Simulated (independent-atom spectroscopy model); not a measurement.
Simulated microprobe data: single-scattering Monte Carlo (8000 tracks, Dirac elastic cross sections, Joy-Luo stopping), k-ratios against notional pure-element standards, absorption on the way out, no fluorescence or Coster-Kronig feeding. H to Be give no line.

Question: At 10 keV and take-off angle 40° a compound of density 6.071 g/cm³ gives the k-ratios Nd Lα 0.392, Mn Kα 0.374, Si Kα 0.165. It holds only these elements. What is its simplest formula?

Answer: The composition follows by iterating the matrix correction: NdMn₂Si₂, with mass fractions Nd 46.5 %, Mn 35.4 %, Si 18.1 %. The matrix corrections, mass fraction over k-ratio, are Nd 1.19, Mn 0.95, Si 1.10; the escaping fractions of the generated X-rays are Nd 0.98, Mn 0.99, Si 0.72.

Run: 0.52 s of CPU time on 1 thread of Intel(R) Xeon(R) Processor @ 2.60GHz (shared host), peak memory 0.87 GiB. The time includes the standards where they had not yet been cached.
